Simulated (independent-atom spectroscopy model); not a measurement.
# Cs₂CaCl₄: ion backscattering

Material: Cs₂CaCl₄, density 2.955 g/cm³ (from a DFT-relaxed cell). Calculated for a thin film: kinematic factor at the mean atomic weight, Rutherford cross section in the laboratory frame with L'Ecuyer screening, area = atoms × cross section. Energy loss, isotope splitting and nuclear resonances are left out, resolution is ideal, and atoms about as light as the ion give no peak.

Conditions: 2 MeV ⁷Li ions, scattering angle 170°.

```
energy (keV)  assignment  relative intensity  kinematic factor  cross section (b/sr)
         902          Cl                18.0            0.4510                 0.788
         991          Ca                 6.3            0.4955                  1.11
        1622          Cs               100.0            0.8108                  8.76
```

Q: How do the shares of the listed intensity compare with the atomic fractions?

A: Cs: 80.4 % of the intensity, 28.6 % of the atoms; Cl: 14.5 % of the intensity, 57.1 % of the atoms; Ca: 5.1 % of the intensity, 14.3 % of the atoms. The Rutherford cross section grows roughly as Z².
